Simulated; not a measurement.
Input file for the program:

Input:
```yaml
crystal:
  lattice:
    - [0.0, 3.3140517716, 3.3140517716]
    - [3.3140517716, 0.0, 3.3140517716]
    - [3.3140517716, 3.3140517716, 0.0]
  atoms:
    - { symbol: Ag, position: [0.0, 0.0, 0.0] }
    - { symbol: I, position: [0.25, 0.25, 0.25] }
kpoints:
  mp_grid: { grid: [7, 7, 7] }
  band_path:
    path:
      - [[0.0, 0.0, 0.0], [0.5, 0.0, 0.5], [0.625, 0.25, 0.625]]  # Γ-X-U
      - [[0.375, 0.375, 0.75], [0.0, 0.0, 0.0], [0.5, 0.5, 0.5], [0.5, 0.25, 0.75], [0.5, 0.0, 0.5]]  # K-Γ-L-W-X
      - [VBM, CBM]
    npoints: 18
basis: { xc_grid: 2 }
hamiltonian:
  xc: pbe
  pseudopotentials: { kind: paw }
scf:
  n_extra_bands: 8
  convergence: { dr2_threshold: 0.0000000001 }
  occupations: { method: fixed }
checkpoint: { write: static.run }
output:
  forces: true
  stress: true
  eigenvalues: true
  cutoff_correction: 700 eV
  dos:
    e_range: [-15.0, 12.0]
    de: 0.05
    nscf_kmesh: { grid: [11, 11, 11] }
    projected: { site_lists: { cell: [Ag, I] } }
```

Output (shortened):

```
Pseudopotential: Ag, paw, valence charge 19
Pseudopotential: I, paw, valence charge 17
Functional definition: PBE
Crystal: 2 atoms, lattice volume = 72.796 Å³
Basis set: ecut = 420 eV, 1411 PW (Γ), exchange–correlation on 64×64×64 points (8 copies of the dense FFT grid, shifted against one another)
Bands: 26, of which v1, the nominal top of the filled ones, is band 18 counted from 1 (17 counted from 0)
Symmetry: 24 space group operations
Space group: F-43m (ITA 216), of the structure as read, at distance tolerance 4.2e-5 Å
k-points: 20 of 343 (time reversal used)
SCF iter   1: F=—  HF=-15104.006985 eV  |F-HF|=—  |Δ(HF+E_count)|=         —  Δρ=9.17e-4  dr2=1.17e-3  ethr=1.77e-3  ⟨swp⟩=5.5  Hψ=2007  notcnv=0  defer=116
preconditioner: auto → none
SCF iter   2: F=—  HF=-15104.006923 eV  |F-HF|=—  |Δ(HF+E_count)|=   6.25e-5  Δρ=5.28e-4  dr2=1.78e-4  ethr=3.25e-6  ⟨swp⟩=3.0  Hψ=1008  notcnv=0  defer=120
SCF iter   3: F=—  HF=-15104.007000 eV  |F-HF|=—  |Δ(HF+E_count)|=   7.72e-5  Δρ=2.94e-4  dr2=5.69e-5  ethr=4.96e-7  ⟨swp⟩=2.0  Hψ=843  notcnv=0  defer=117
SCF iter   4: F=—  HF=-15104.007012 eV  |F-HF|=—  |Δ(HF+E_count)|=   1.19e-5  Δρ=8.92e-5  dr2=2.95e-6  ethr=1.58e-7  ⟨swp⟩=2.0  Hψ=642  notcnv=0  defer=115
SCF iter   5: F=—  HF=-15104.007027 eV  |F-HF|=—  |Δ(HF+E_count)|=   1.58e-5  Δρ=1.28e-5  dr2=7.77e-8  ethr=8.20e-9  ⟨swp⟩=2.0  Hψ=665  notcnv=0  defer=114
SCF iter   6: F=—  HF=-15104.007028 eV  |F-HF|=—  |Δ(HF+E_count)|=   4.32e-7  Δρ=2.15e-6  dr2=2.08e-9  ethr=2.16e-10  ⟨swp⟩=2.0  Hψ=634  notcnv=0  defer=114
SCF iter   7: F=—  HF=-15104.007028 eV  |F-HF|=—  |Δ(HF+E_count)|=   1.30e-8  Δρ=4.50e-7  dr2=1.04e-10  ethr=5.79e-12  ⟨swp⟩=2.0  Hψ=643  notcnv=0  defer=115
SCF iter   8: F=-15104.007028 eV  HF=-15104.007028 eV  |F-HF|=3.64e-12  |Δ(HF+E_count)|=  2.00e-11  Δρ=4.65e-8  dr2=1.90e-12  ethr=1.00e-12  ⟨swp⟩=11.2  Hψ=3111  notcnv=0
SCF 1 converged in 8 iterations: F = -15104.007028 eV  dr2 = 1.90e-12
NSCF: frozen V_eff on 16 k-points
NSCF: frozen V_eff on 14 k-points
NSCF: frozen V_eff on 2 k-points
NSCF: frozen V_eff on 2 k-points
NSCF: frozen V_eff on 2 k-points
NSCF: frozen V_eff on 2 k-points
NSCF: frozen V_eff on 2 k-points
NSCF: frozen V_eff on 129 k-points
NSCF: frozen V_eff on 56 k-points
SCF converged after 8 iterations
Free energy (F): -15104.007028 eV
Harris-Foulkes:  -15104.007028 eV  (|F-HF|=3.64e-12)
Internal energy: -15104.007028 eV  (E = F + TS)
E sigma→0 (E₀):  -15104.007028 eV
Estimated correction to a cutoff of 700 eV: -0.003449 eV
Fermi energy:    5.929634 eV
--- Per-component energies (eV) ---
  E_band       = -802.796695
  E_kinetic    = 716.228739
  E_local      = -5642.614785  (includes V_loc(G=0)·N_el)
  E_nonlocal   = -7.947267
  E_hartree    = 2662.517891
  E_xc         = -311.083850
  E_vxc        = -360.944986  (∫ρ·V_xc dr)
  E_paw        = -8721.152451  (= ΣΔE_a)
  E_vpaw       = -832.554482  (= ΣTr[D̂ρ^β])
  E_aug_tail   = 0.000268  (compensation charges beyond the density's cutoff)
  E_ewald      = -3799.955573
  E_smearing   =  0.000000  (= −TS)
  E_closure    =  0.000000  (closes the sum)
  Σ components = -15104.007028   (vs F -15104.007028, Δ=0.00e0)
  [band-id]    e_kinetic+e_local+e_nonlocal+2·e_hartree+e_vxc+e_vpaw+e_augmentation_tail = -802.796732   (vs E_band -802.796695, Δ=-3.65e-5)
--- Forces (eV/Å), atoms counted from 1 ---
  atom   1  Ag     0.00000000     0.00000000     0.00000000
  atom   2  I      0.00000000     0.00000000     0.00000000
  max |Σ_I F_I| component: 2.31e-17 eV/Å
--- Stress (GPa, compression-positive) ---
       -0.000441       0.000000       0.000000
        0.000000      -0.000441       0.000000
        0.000000       0.000000      -0.000441
  P = ⅓ Tr σ = -0.0004 GPa (-0.004 kbar)
--- Band table (eV; the first three rows and the last of 20) ---
  k-point 0: bands = ["-84.3885", "-47.9061", "-47.9061", "-47.9061", "-38.6826", "-38.6826", "-38.6826", "-38.6803", "-38.6803", "-6.5530", "2.0634", "2.0634", "2.0634", "3.1124", "3.1124", "5.9296", "5.9296", "5.9296", "7.2723", "11.7987", "11.7987", …
  k-point 1: bands = ["-84.3885", "-47.9061", "-47.9061", "-47.9061", "-38.6827", "-38.6826", "-38.6826", "-38.6803", "-38.6803", "-6.5088", "2.0426", "2.0951", "2.0951", "3.1090", "3.1090", "5.1709", "5.8054", "5.8054", "7.9703", "11.5359", "11.9985", …
  k-point 2: bands = ["-84.3885", "-47.9062", "-47.9061", "-47.9061", "-38.6827", "-38.6826", "-38.6826", "-38.6803", "-38.6803", "-6.4065", "2.0438", "2.1639", "2.1639", "3.1135", "3.1135", "4.1131", "5.5358", "5.5358", "8.6090", "11.8405", "12.2629", …
  k-point 19: bands = ["-84.3885", "-47.9062", "-47.9062", "-47.9061", "-38.6828", "-38.6827", "-38.6826", "-38.6803", "-38.6802", "-6.2339", "2.1159", "2.3439", "2.5257", "3.0583", "3.2292", "3.3944", "4.0944", "4.5919", "10.3137", "11.1917", "12.5259", …
```

Cost: around 30 core-seconds (rough) on shared cores.

The PBE relaxation kept the symmetry of its start. The run is not spin-polarised. Scalar-relativistic: spin–orbit coupling is off unless named, which matters more the heavier the elements.

Potentials: the later of the program's two PAW sets.

The program is a plane-wave DFT code.
